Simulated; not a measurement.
Input file for the program:

Input:
```yaml
crystal:
  lattice:
    - [3.1925148173, 0.0, 0.0]
    - [-1.5962574086, 2.7647989337, 0.0]
    - [0.0, 0.0, 10.251904636]
  atoms:
    - { symbol: Mg, position: [0.0, 0.0, 0.0] }
    - { symbol: Mg, position: [0.0, 0.0, 0.5] }
    - { symbol: Mg, position: [0.3333333333, 0.6666666667, 0.25] }
    - { symbol: Mg, position: [0.6666666667, 0.3333333333, 0.75] }
kpoints:
  mp_grid: { grid: [15, 15, 4] }
  band_path:
    path:
      - [[0.0, 0.0, 0.0], [0.5, 0.0, 0.0], [0.3333333333, 0.3333333333, 0.0], [0.0, 0.0, 0.0], [0.0, 0.0, 0.5], [0.5, 0.0, 0.5], [0.3333333333, 0.3333333333, 0.5], [0.0, 0.0, 0.5]]  # Γ-M-K-Γ-A-L-H-A
      - [[0.5, 0.0, 0.5], [0.5, 0.0, 0.0]]  # L-M
      - [[0.3333333333, 0.3333333333, 0.5], [0.3333333333, 0.3333333333, 0.0]]  # H-K
    npoints: 12
hamiltonian:
  xc: r2scan
  pseudopotentials: { kind: paw }
scf:
  n_extra_bands: 8
  convergence: { dr2_threshold: 0.0000000001 }
  occupations: { method: gaussian, width: 0.1 }
checkpoint: { write: metal.run }
output:
  forces: true
  stress: true
  eigenvalues: true
  cutoff_correction: 700 eV
  dos:
    e_range: [-15.0, 12.0]
    de: 0.05
    nscf_kmesh: { grid: [22, 22, 6] }
    projected: { site_lists: { cell: [Mg] } }
```

Output (shortened):

```
Pseudopotential: Mg, paw, valence charge 10
Functional definition: r2SCAN
Crystal: 4 atoms, lattice volume = 90.490 Å³
Basis set: ecut = 500 eV, 2299 PW (Γ), exchange–correlation on 96×96×300 points (64 copies of the dense FFT grid, shifted against one another)
Bands: 28, of which v1, the nominal top of the filled ones, is band 20 counted from 1 (19 counted from 0)
Symmetry: 24 space group operations
Space group: P63/mmc (ITA 194), of the structure as read, at distance tolerance 4.5e-5 Å
k-points: 81 of 900
SCF iter   1: F=—  HF=-7705.578168 eV  |F-HF|=—  |Δ(HF+E_count)|=         —  Δρ=7.38e-3  dr2=1.64e-2  dr2_τ=1.30e-3  ethr=1.77e-3  ⟨swp⟩=7.0  Hψ=10798  notcnv=0  defer=29
preconditioner: auto → Kerker (q_TF=auto, 2.381 Å⁻¹)
SCF iter   2: F=—  HF=-7705.595141 eV  |F-HF|=—  |Δ(HF+E_count)|=   1.70e-2  Δρ=3.21e-3  dr2=4.46e-3  dr2_τ=1.09e-4  ethr=4.09e-5  ⟨swp⟩=2.0  Hψ=4982  notcnv=0  defer=202
SCF iter   3: F=—  HF=-7705.596158 eV  |F-HF|=—  |Δ(HF+E_count)|=   1.02e-3  Δρ=9.54e-4  dr2=8.44e-4  dr2_τ=1.47e-5  ethr=1.11e-5  ⟨swp⟩=2.0  Hψ=3397  notcnv=0  defer=202
SCF iter   4: F=—  HF=-7705.596357 eV  |F-HF|=—  |Δ(HF+E_count)|=   1.99e-4  Δρ=1.79e-4  dr2=4.14e-5  dr2_τ=5.63e-7  ethr=2.11e-6  ⟨swp⟩=1.0  Hψ=2066  notcnv=0  defer=202
SCF iter   5: F=—  HF=-7705.596348 eV  |F-HF|=—  |Δ(HF+E_count)|=   9.42e-6  Δρ=3.40e-5  dr2=6.59e-7  dr2_τ=2.63e-8  ethr=1.04e-7  ⟨swp⟩=3.0  Hψ=3274  notcnv=0  defer=202
SCF iter   6: F=—  HF=-7705.596348 eV  |F-HF|=—  |Δ(HF+E_count)|=   2.35e-7  Δρ=5.64e-6  dr2=1.99e-8  dr2_τ=5.22e-10  ethr=1.65e-9  ⟨swp⟩=2.9  Hψ=3729  notcnv=0  defer=202
SCF iter   7: F=—  HF=-7705.596348 eV  |F-HF|=—  |Δ(HF+E_count)|=   9.01e-9  Δρ=1.38e-6  dr2=2.35e-9  dr2_τ=2.76e-11  ethr=4.98e-11  ⟨swp⟩=2.0  Hψ=3539  notcnv=0  defer=202
SCF iter   8: F=—  HF=-7705.596348 eV  |F-HF|=—  |Δ(HF+E_count)|=  1.06e-10  Δρ=5.78e-7  dr2=2.97e-10  dr2_τ=9.24e-12  ethr=5.88e-12  ⟨swp⟩=2.6  Hψ=3705  notcnv=0  defer=202
SCF iter   9: F=-7705.596348 eV  HF=-7705.596348 eV  |F-HF|=6.37e-12  |Δ(HF+E_count)|=  1.95e-10  Δρ=9.94e-8  dr2=1.29e-11  dr2_τ=1.05e-13  ethr=1.00e-12  ⟨swp⟩=8.9  Hψ=9238  notcnv=0
SCF 1 converged in 9 iterations: F = -7705.596348 eV  dr2 = 1.29e-11
NSCF: frozen V_eff on 111 k-points
NSCF: frozen V_eff on 208 k-points
SCF converged after 9 iterations
Free energy (F): -7705.596348 eV
Harris-Foulkes:  -7705.596348 eV  (|F-HF|=6.37e-12)
Internal energy: -7705.587060 eV  (E = F + TS)
E sigma→0 (E₀):  -7705.591704 eV
Entropy (-TS):   -0.009288 eV (-2.322 meV/atom)
Estimated correction to a cutoff of 700 eV: -0.005491 eV
Fermi energy:    5.787224 eV
--- Per-component energies (eV) ---
  E_band       = -1481.656550
  E_kinetic    = 297.513049
  E_local      = -6463.907635  (includes V_loc(G=0)·N_el)
  E_nonlocal   = 383.524556
  E_hartree    = 2308.983279
  E_xc         = -105.671467
  E_vxc        = -153.414932  (∫ρ·V_xc dr)
  E_paw        = -1185.021874  (= ΣΔE_a)
  E_vpaw       = -173.346637  (= ΣTr[D̂ρ^β])
  E_aug_tail   = -0.000006  (compensation charges beyond the density's cutoff)
  E_vtau       = 10.008480  (kinetic-family band-sum trace: ∫τ·v_τ [+ j·A + Jᵃ·Aᵃ] dr)
  E_ewald      = -2940.902128
  E_core_change = -0.104833  (= ΣΔE_core)
  E_smearing   = -0.009288  (= −TS)
  E_closure    = 0.000000  (closes the sum)
  Σ components = -7705.596348   (vs F -7705.596348, Δ=0.00e0)
  [band-id]    e_kinetic+e_local+e_nonlocal+2·e_hartree+e_vxc+e_vpaw+e_augmentation_tail+e_vtau = -1481.656569   (vs E_band -1481.656550, Δ=-1.96e-5)
--- Forces (eV/Å), atoms counted from 1 ---
  atom   1  Mg     0.00000000     0.00000000     0.00000000
  atom   2  Mg     0.00000000     0.00000000     0.00000000
  atom   3  Mg     0.00000000     0.00000000     0.00000000
  atom   4  Mg     0.00000000     0.00000000     0.00000000
  max |Σ_I F_I| component: 0.0 eV/Å
--- Stress (GPa, compression-positive) ---
        0.000610       0.000000       0.000000
        0.000000       0.000610       0.000000
        0.000000       0.000000       0.001926
  P = ⅓ Tr σ = 0.0010 GPa (0.010 kbar)
--- Band table (eV; the first three rows and the last of 81) ---
  k-point 0: bands = ["-73.1899", "-73.1883", "-73.1880", "-73.1864", "-38.3063", "-38.2883", "-38.2866", "-38.2750", "-38.2750", "-38.2725", "-38.2725", "-38.2717", "-38.2717", "-38.2692", "-38.2692", "-38.2684", "-1.6691", "-0.1481", "-0.1453", "3.9246", …
  k-point 1: bands = ["-73.1897", "-73.1888", "-73.1875", "-73.1865", "-38.3049", "-38.2947", "-38.2801", "-38.2748", "-38.2748", "-38.2733", "-38.2733", "-38.2709", "-38.2709", "-38.2698", "-38.2694", "-38.2694", "-1.5731", "-0.8093", "0.6973", "2.8922", …
  k-point 2: bands = ["-73.1894", "-73.1894", "-73.1869", "-73.1869", "-38.3008", "-38.3008", "-38.2742", "-38.2742", "-38.2742", "-38.2742", "-38.2740", "-38.2740", "-38.2700", "-38.2700", "-38.2700", "-38.2700", "-1.2858", "-1.2858", "1.7160", "1.7160", …
  k-point 80: bands = ["-73.1861", "-73.1861", "-73.1858", "-73.1858", "-38.2973", "-38.2973", "-38.2948", "-38.2948", "-38.2905", "-38.2905", "-38.2887", "-38.2887", "-38.2787", "-38.2787", "-38.2778", "-38.2778", "5.2171", "5.2171", "5.4501", "5.4501", …
```

Cost: roughly 60 core-seconds on shared cores.

Space group P6_3/mmc (dhcp (α-La type)). The workflow started from a Materials Project entry (that database holds measured and hypothetical structures alike). Its sites differ from those of the usual phase in this space group: another stacking or structure type. The cell was relaxed with r²SCAN under the symmetry of its start; whether a distortion lowers the energy is not shown.

Potentials: the later of the program's two PAW sets.

The program is a plane-wave DFT code.
